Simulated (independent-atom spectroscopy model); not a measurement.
Er₂Co₇: neutron scattering length density

Material: Er₂Co₇, density 9.773 g/cm³ (from a DFT-relaxed cell). Computed from tabulated neutron scattering lengths and cross sections; absorption goes as the wavelength, and magnetic scattering is left out. The compound holds a resonant absorber, so the scattering length and the 1/v rule are uncertain.

Wavelength 1.798 Å.

* Scattering length density: 2.60 × 10⁻⁶ Å⁻²
* Critical q: 0.0114 Å⁻¹
* Absorption coefficient: 4.56 cm⁻¹
* Incoherent coefficient: 0.282 cm⁻¹
* N × coherent cross section (no crystal structure): 0.163 cm⁻¹
* 1/e length, absorption and incoherent: 2.07 mm
* X-ray scattering length density at Cu Kα (rₑNΣf₁, Henke): 64.2 × 10⁻⁶ Å⁻²
